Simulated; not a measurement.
Task: Each is relaxed and computed with plane-wave PAW PBEsol. Which is the only metal?
(A) SiGeC2, P-4m2 (Si on 1a, C on 2g, Ge on 1c)
(B) YSiNO2, P4/mmm (Y on 1b, Si on 1c, N on 1d, O on 2f)
(C) SiGe, R-3m (Si on 6c, Ge on 6c)
(D) SiMo2C, P6_3/mmc (Si on 2d, Mo on 4f, C on 2a)

Result: D, SiMo2C, P6_3/mmc (Si on 2d, Mo on 4f, C on 2a). SiMo2C: metal; SiGeC2: gap 1.38 eV (indirect); SiGe: gap 0.33 eV (indirect); YSiNO2: gap 1.51 eV (indirect). Typed or built starts, not in the databases checked: SiMo2C, P6_3/mmc (Si on 2d, Mo on 4f, C on 2a); SiGeC2, P-4m2 (Si on 1a, C on 2g, Ge on 1c); SiGe, R-3m (Si on 6c, Ge on 6c); YSiNO2, P4/mmm (Y on 1b, Si on 1c, N on 1d, O on 2f). Unstable at this level: YSiNO2, P4/mmm (Y on 1b, Si on 1c, N on 1d, O on 2f). All cells were relaxed under the symmetry of their starts (and spin orders); stability against distortions was not tested throughout. Rows with no word on spin ran without spin polarisation. Spin–orbit coupling is left out wherever it is not named.

Potentials: the earlier of the program's two PAW sets. The files were generated under PBE; for other functionals the program regenerates the frozen cores, and for LDA and PBEsol the local potential too.
